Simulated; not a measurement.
MnO2:
```yaml
crystal:
  lattice:
    - [2.82911, 0.00000, 0.00000]
    - [0.00000, 4.50422, 0.00000]
    - [0.00000, 0.00000, 9.18608]
  atoms:
    - { symbol: Mn, position: [0.50000, 0.72531, 0.63571] }
    - { symbol: Mn, position: [0.00000, 0.77469, 0.36429] }
    - { symbol: Mn, position: [0.00000, 0.22531, 0.86429] }
    - { symbol: Mn, position: [0.50000, 0.27469, 0.13571] }
    - { symbol: O, position: [0.50000, 0.43976, 0.78067] }
    - { symbol: O, position: [0.00000, 0.06024, 0.21933] }
    - { symbol: O, position: [0.00000, 0.93976, 0.71933] }
    - { symbol: O, position: [0.50000, 0.56024, 0.28067] }
    - { symbol: O, position: [0.50000, 0.03935, 0.96382] }
    - { symbol: O, position: [0.00000, 0.46065, 0.03618] }
    - { symbol: O, position: [0.00000, 0.53935, 0.53618] }
    - { symbol: O, position: [0.50000, 0.96065, 0.46382] }
```

Relaxed with PBEsol. The run started spin-polarised and ended antiferromagnetic, with the first and fourth Mn opposite to the second and third. Independent-particle spectrum: no excitons, no local fields, no scissors shift; 0.1 eV broadening; ε₁ of the summed bands alone.

**Question.** Tabulate the dielectric function from PBEsol in a plane-wave PAW code.

**Answer.** 

```tsv
E (eV)	ε₁ xx	ε₂ xx	ε₁ yy	ε₂ yy	ε₁ zz	ε₂ zz
0.0	12.68	0.00	9.83	0.00	13.53	0.00
0.3	12.88	0.00	9.97	0.00	13.79	0.00
0.6	13.78	0.23	10.51	0.01	14.81	0.01
0.9	14.45	0.72	11.56	0.66	17.54	1.66
1.2	15.37	2.80	12.48	2.03	17.07	5.70
1.5	16.00	2.71	12.90	3.78	16.12	7.37
1.8	22.37	7.06	14.72	6.93	18.44	11.89
2.1	11.89	17.84	8.94	10.75	7.64	15.62
2.4	7.31	11.09	3.74	9.77	6.25	11.48
2.7	6.36	10.77	3.97	7.46	3.83	11.94
3.0	7.42	9.23	4.68	4.97	5.44	7.88
3.3	5.29	9.55	5.33	5.56	4.22	9.55
3.6	4.95	8.49	5.15	6.26	4.75	7.64
3.9	4.75	8.70	3.66	6.52	4.43	8.54
4.2	6.29	8.06	4.40	5.83	4.20	8.53
4.5	6.65	12.69	3.50	7.22	4.16	9.84
4.8	0.44	12.44	2.63	6.72	1.19	12.79
5.1	0.55	8.61	1.50	7.81	-1.36	8.13
5.4	1.19	10.13	1.39	5.95	0.37	8.63
5.7	-1.63	9.39	1.13	6.92	-2.15	8.20
6.0	-2.93	8.80	-0.43	6.67	-2.89	7.84
6.3	-2.37	6.16	-1.09	5.59	-2.92	5.90
6.6	-1.56	5.26	-1.19	4.35	-2.89	3.98
6.9	-1.70	6.37	-0.73	3.70	-1.99	4.34
7.2	-2.05	6.13	-0.43	4.00	-2.38	3.42
7.5	-3.88	5.80	-0.76	3.88	-2.15	3.26
7.8	-4.28	3.40	-1.00	3.76	-2.10	2.80
8.1	-3.27	2.34	-1.63	2.79	-2.31	1.95
8.4	-2.91	1.76	-1.44	2.03	-1.74	1.46
8.7	-2.31	1.28	-1.23	1.50	-1.44	1.25
9.0	-1.81	0.82	-0.75	0.90	-1.00	0.85
9.3	-1.07	0.76	-0.02	0.96	-0.54	0.84
9.6	-0.83	1.03	0.20	1.23	-0.26	1.04
9.9	-0.81	0.89	0.09	1.48	-0.42	0.85
10.2	-0.67	0.77	-0.24	1.24	-0.23	0.73
10.5	-0.46	0.56	-0.05	0.89	0.01	0.55
10.8	-0.20	0.41	0.12	0.64	0.22	0.52
11.1	0.09	0.38	0.41	0.53	0.43	0.45
11.4	0.33	0.39	0.66	0.50	0.66	0.45
11.7	0.55	0.45	0.84	0.54	0.88	0.51
12.0	0.71	0.53	1.00	0.56	1.09	0.62
```

**Question.** From ε at 1.6 eV (xx: 17.49 + 2.87i), find n, k, the normal reflectivity and the absorption coefficient.

**Answer.** n = 4.20, k = 0.341, R = 38 %, α = 2kE/ħc = 55000 cm⁻¹.

With all bands, ε∞ without local fields is 13.0 (xx), 10.2 (yy), 13.9 (zz). DFPT, with local fields, gives 12.9 (xx), 8.65 (yy), 13.8 (zz).

Space group Pnma. The first step of the workflow began from a Materials Project structure, measured or hypothetical; the Crystallography Open Database files this formula in space group No. 62, but the cells were not matched. It is not the phase usual at ambient conditions (space group No. 136). The cell was relaxed with PBEsol under the symmetry of its start, as lowered by the spin order; its stability against distortions is not shown here. The final state is antiferromagnetic, chosen from 4 collinear starts compared on coarse meshes (ties went to the first, and starts can fall back to one state), not a proven ground state. No Hubbard U is applied.

Potentials: the later of the program's two PAW sets.
